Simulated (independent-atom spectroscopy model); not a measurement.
# X-ray reflectivity of WSe₂ / SrTiO₃

Simulated: specular X-ray reflectivity by Parratt recursion with Névot-Croce roughness and Henke factors; no beam divergence or background; θ is the grazing angle of incidence, not 2θ. Photon energy 6930.3 eV; layers from the top.

```
 layer  density (g/cm³)  thickness (nm)  roughness of its top (nm)
  WSe₂             8.83            42.3                       0.33
SrTiO₃             5.12       substrate                       0.49
```

| θ (°) | log₁₀ R |
| --- | --- |
| 0.08 | -0.01 |
| 0.11 | -0.02 |
| 0.14 | -0.02 |
| 0.17 | -0.03 |
| 0.2 | -0.03 |
| 0.23 | -0.04 |
| 0.26 | -0.05 |
| 0.29 | -0.06 |
| 0.32 | -0.07 |
| 0.35 | -0.08 |
| 0.38 | -0.10 |
| 0.41 | -0.15 |
| 0.44 | -0.26 |
| 0.47 | -0.58 |
| 0.5 | -0.88 |
| 0.53 | -0.99 |
| 0.56 | -1.23 |
| 0.59 | -1.42 |
| 0.62 | -1.37 |
| 0.65 | -1.72 |
| 0.68 | -1.74 |
| 0.71 | -1.68 |
| 0.74 | -2.02 |
| 0.77 | -2.09 |
| 0.8 | -1.94 |
| 0.83 | -2.17 |
| 0.86 | -2.43 |
| 0.89 | -2.22 |
| 0.92 | -2.26 |
| 0.95 | -2.62 |
| 0.98 | -2.58 |
| 1.01 | -2.42 |
| 1.04 | -2.62 |
| 1.07 | -2.92 |
| 1.1 | -2.70 |
| 1.13 | -2.66 |
| 1.16 | -2.95 |
| 1.19 | -3.09 |
| 1.22 | -2.86 |
| 1.25 | -2.90 |
| 1.28 | -3.23 |
| 1.31 | -3.23 |
| 1.34 | -3.02 |
| 1.37 | -3.13 |
| 1.4 | -3.46 |
| 1.43 | -3.35 |
| 1.46 | -3.19 |
| 1.49 | -3.35 |
| 1.52 | -3.65 |
| 1.55 | -3.48 |
| 1.58 | -3.36 |
| 1.61 | -3.55 |
| 1.64 | -3.81 |
| 1.67 | -3.61 |
| 1.7 | -3.52 |
| 1.73 | -3.74 |
| 1.76 | -3.95 |
| 1.79 | -3.74 |
| 1.82 | -3.68 |
| 1.85 | -3.92 |

The reflectivity stays below one half from 0.47° on. Away from its ends the grid shows 12 minima deeper than 0.02 in log₁₀ R, and log₁₀ R is -3.9 at 1.85°.
